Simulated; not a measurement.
Relaxed-ion elastic tensor of Ca (nearly bcc (W type), I4/mmm) in GPa (Voigt order), r²SCAN in a plane-wave PAW code; density 1.54 g/cm³, 43.32 Å³ per atom.

|  | 1 | 2 | 3 | 4 | 5 | 6 |
|---|---|---|---|---|---|---|
| 1 | 18.5 | 17.4 | 17.0 | 0.0 | 0.0 | 0.0 |
| 2 | 17.4 | 18.5 | 17.0 | 0.0 | 0.0 | 0.0 |
| 3 | 17.0 | 17.0 | 18.8 | 0.0 | 0.0 | 0.0 |
| 4 | 0.0 | 0.0 | 0.0 | 14.8 | 0.0 | 0.0 |
| 5 | 0.0 | 0.0 | 0.0 | 0.0 | 14.8 | 0.0 |
| 6 | 0.0 | 0.0 | 0.0 | 0.0 | 0.0 | 15.2 |

Problem. Is the crystal mechanically stable?

Solution. Yes, against small uniform strains, but narrowly: the smallest eigenvalue of C is 1.1 GPa, a soft shear that a change of k-mesh or smearing could shift.

Problem. Work out the Voigt and Reuss bounds. Is their mean of use?

Solution. K_V = 17.6, K_R = 17.6; G_V = 9.2, G_R = 1.6 GPa. The bounds lie so far apart that a Hill average or a Debye temperature from it would say little.

The workflow started from a Materials Project entry (that database holds measured and hypothetical structures alike); the Crystallography Open Database files this formula in space group No. 229, but the cells were not matched. It is not the phase usual at ambient conditions (space group No. 225). The cell lies within 0.08 Å of space group Im-3m (bcc (W type)), so the lower symmetry may be a remainder of the relaxation. Symmetry was held in the r²SCAN relaxation; its stability against phonons of finite wavelength is not shown here. As this level gives no gap, shear constants depend on the k-mesh and smearing (Fermi–Dirac, 0.1 eV here).

Potentials: the earlier of the program's two PAW sets. The files were generated under PBE; for other functionals the program regenerates the frozen cores, and for LDA and PBEsol the local potential too.
